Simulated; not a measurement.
Zn4Te3S:
```cif
data_STe3Zn4
_chemical_formula_sum 'Zn4 S1 Te3'
_space_group_name_H-M_alt 'P 1'
_space_group_IT_number 1
_cell_length_a 4.17778
_cell_length_b 4.17778
_cell_length_c 11.70709
_cell_angle_alpha 90.000
_cell_angle_beta 90.000
_cell_angle_gamma 90.000
loop_
_space_group_symop_operation_xyz
  'x, y, z'
loop_
_atom_site_label
_atom_site_type_symbol
_atom_site_fract_x
_atom_site_fract_y
_atom_site_fract_z
_atom_site_occupancy
Zn1 Zn 0.50000 0.00000 0.89853 1
S1 S 0.00000 0.00000 0.00000 1
Zn2 Zn 0.00000 0.50000 0.10147 1
Te1 Te 0.50000 0.50000 0.23433 1
Zn3 Zn 0.50000 0.00000 0.36681 1
Te2 Te 0.00000 0.00000 0.50000 1
Zn4 Zn 0.00000 0.50000 0.63319 1
Te3 Te 0.50000 0.50000 0.76567 1
```

Relaxed with PBEsol.

**Question.** Which orbitals make up the states near the band edges in PBEsol in a plane-wave PAW code?

**Answer.** Top 1 eV of the valence band: Te 5p 81 %, S 3p 10 %. Bottom 1 eV of the conduction band: Zn 4s 46 %, Te 5p 16 %, S 3p 6 %, S 3s 6 %, outside the projected shells 22 %. Projections are on Löwdin-orthogonalised atomic valence shells; empty p or d shells of many metals are not among them.

**Question.** Tabulate the density of states.

**Answer.** States/eV per cell of 8 atoms, in 0.25 eV bins, energy from the valence-band maximum.

```tsv
E (eV)	total	Zn 3d	Te 5p	Zn 4s
-7.85	0.00	0.00	0.00	0.00
-7.60	0.00	0.00	0.00	0.00
-7.35	0.00	0.00	0.00	0.00
-7.10	15.17	13.83	0.17	0.17
-6.85	85.15	82.00	2.06	0.40
-6.60	54.16	52.81	0.30	0.37
-6.35	5.53	5.08	0.04	0.06
-6.10	0.00	0.00	0.00	0.00
-5.85	0.00	0.00	0.00	0.00
-5.60	0.13	0.01	0.05	0.03
-5.35	2.91	0.22	0.96	0.75
-5.10	8.03	0.51	3.10	2.47
-4.85	5.69	0.39	2.67	1.67
-4.60	3.94	0.31	1.80	0.99
-4.35	2.64	0.23	1.12	0.59
-4.10	1.94	0.17	0.80	0.39
-3.85	1.55	0.12	0.63	0.28
-3.60	1.62	0.11	0.63	0.21
-3.35	4.12	0.20	1.39	0.20
-3.10	4.93	0.23	2.51	0.21
-2.85	5.57	0.24	3.09	0.20
-2.60	5.58	0.22	3.28	0.18
-2.35	6.51	0.23	4.13	0.18
-2.10	6.63	0.21	4.70	0.17
-1.85	5.85	0.18	4.48	0.12
-1.60	6.32	0.19	4.91	0.10
-1.35	6.28	0.20	4.84	0.09
-1.10	5.57	0.18	4.39	0.06
-0.85	5.29	0.17	4.27	0.05
-0.60	2.59	0.09	2.08	0.02
-0.35	1.78	0.06	1.45	0.01
-0.10	0.55	0.02	0.47	0.00
0.15	0.00	0.00	0.00	0.00
0.40	0.00	0.00	0.00	0.00
0.65	0.00	0.00	0.00	0.00
0.90	0.00	0.00	0.00	0.00
1.15	0.00	0.00	0.00	0.00
1.40	0.03	0.00	0.00	0.02
1.65	0.26	0.00	0.04	0.13
1.90	1.36	0.00	0.22	0.63
2.15	1.67	0.01	0.26	0.73
2.40	2.00	0.01	0.28	0.71
2.65	5.07	0.02	0.84	1.71
2.90	6.44	0.02	1.20	2.19
3.15	6.25	0.02	1.17	2.02
3.40	5.41	0.01	0.94	1.69
3.65	4.80	0.01	0.70	1.31
3.90	3.32	0.01	0.41	0.80
4.15	3.99	0.01	0.47	0.87
4.40	3.80	0.00	0.31	0.54
4.65	5.41	0.01	0.34	0.46
4.90	7.61	0.01	0.42	0.54
5.15	7.40	0.01	0.42	0.52
5.40	4.08	0.00	0.17	0.16
5.65	5.90	0.01	0.21	0.20
5.90	6.30	0.01	0.22	0.21
```

Space group P-4m2. The start of the workflow was typed in or built on a structure type; neither database checked (COD, Materials Project) lists it. Whether it is the stable phase at ambient conditions was not checked. Symmetry was held in the PBEsol relaxation; whether a distortion lowers the energy is not shown. Scalar-relativistic: spin–orbit coupling is off unless named, which matters more the heavier the elements.

Potentials: the earlier of the program's two PAW sets. The files were generated under PBE; for other functionals the program regenerates the frozen cores, and for LDA and PBEsol the local potential too.
